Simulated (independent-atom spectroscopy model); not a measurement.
**X-ray reflectivity of SrTiO₃ / B₄C / SiC**

Simulated: specular X-ray reflectivity by Parratt recursion with Névot-Croce roughness and Henke factors; no beam divergence or background; θ is the grazing angle of incidence, not 2θ. Photon energy 6930.3 eV; layers from the top.

| layer | density (g/cm³) | thickness (nm) | roughness of its top (nm) |
| --- | --- | --- | --- |
| SrTiO₃ | 5.05 | 37.4 | 0.68 |
| B₄C | 2.34 | 6.89 | 0.77 |
| SiC | 3.21 | substrate | 0.34 |

(θ (°), log₁₀ R): (0.080, -0.01), (0.110, -0.02), (0.140, -0.02), (0.170, -0.03), (0.200, -0.03), (0.230, -0.04), (0.260, -0.05), (0.290, -0.07), (0.320, -0.10), (0.350, -0.17), (0.380, -0.66), (0.410, -0.70), (0.440, -1.23), (0.470, -1.39), (0.500, -1.19), (0.530, -1.86), (0.560, -1.96), (0.590, -1.63), (0.620, -1.96), (0.650, -2.57), (0.680, -2.21), (0.710, -2.17), (0.740, -2.45), (0.770, -2.76), (0.800, -2.73), (0.830, -2.59), (0.860, -2.63), (0.890, -3.02), (0.920, -3.34), (0.950, -2.86), (0.980, -2.79), (1.010, -3.25), (1.040, -3.93), (1.070, -3.10), (1.100, -3.00), (1.130, -3.47), (1.160, -4.37), (1.190, -3.38), (1.220, -3.27), (1.250, -3.72)

The reflectivity stays below one half from 0.38° on. Away from its ends the grid shows 7 minima deeper than 0.02 in log₁₀ R, and log₁₀ R is -3.7 at 1.25°. Above the critical angle this step would barely resolve the fastest fringes.
